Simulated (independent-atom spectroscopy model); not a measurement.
Model calculation of the refractive index n = 1 − δ + i β from Henke atomic scattering factors, independent atoms; the tables cover 30 eV to 30 keV.

The intended calculation: Tb₄CdPt, density 9.762 g/cm³, photon energy 4510.8 eV.

Q: This was typed. What does the program do?

```yaml
formula: Tb4CdPt
density: -9.762   # g/cm3
photon_energy: 4510.8   # eV
```

A: It refuses the input: density must be positive. The density has a minus sign. The sound input gives δ = 7.621e-05 and β = 1.321e-05.
